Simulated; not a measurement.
Zr:
```
CELL_PARAMETERS angstrom
      5.04266     0.00000     0.00000
     -2.52133     4.36707     0.00000
      0.00000     0.00000     3.14895
ATOMIC_POSITIONS crystal
  Zr 0.00000 0.00000 0.00000
  Zr 0.33333 0.66667 0.50000
  Zr 0.66667 0.33333 0.50000
```

Relaxed with PBE. Special points in fractions of this cell's reciprocal vectors: Γ (0.000, 0.000, 0.000); M (0.500, 0.000, 0.000); K (0.333, 0.333, 0.000); A (0.000, 0.000, 0.500); L (0.500, 0.000, 0.500); H (0.333, 0.333, 0.500).

Q: List the band energies nearest the Fermi level at these points for DFT-PBE with PAW potentials.

A: In eV from the Fermi level; about four levels below and three above (degenerate sets whole), none deeper than 8.9 eV; points with the same levels are listed once.

| k | below | above |
|---|---|---|
| Γ | -0.51 -0.51 -0.47 -0.47 -0.18 | 0.82 1.61 1.61 |
| M | -2.90 -0.61 -0.59 -0.49 | 0.00 0.68 1.11 |
| K | -2.97 -2.97 -0.47 -0.47 -0.06 | 0.17 0.61 0.61 |
| A | -2.15 -1.88 -1.88 -1.39 | 1.19 1.19 1.63 1.63 |
| L | -1.93 -1.47 -0.79 -0.49 | 0.30 0.91 1.15 |
| H | -1.57 -1.57 -1.09 -1.05 -1.05 | 0.54 0.54 0.91 0.91 |

Space group P6/mmm. This is a known high-pressure phase of the composition, computed here at zero pressure and temperature. The PBE relaxation kept the symmetry of its start; whether a distortion lowers the energy is not shown. No spin polarisation was allowed. Scalar-relativistic: spin–orbit coupling is off unless named, which matters more the heavier the elements.

Potentials: the earlier of the program's two PAW sets.
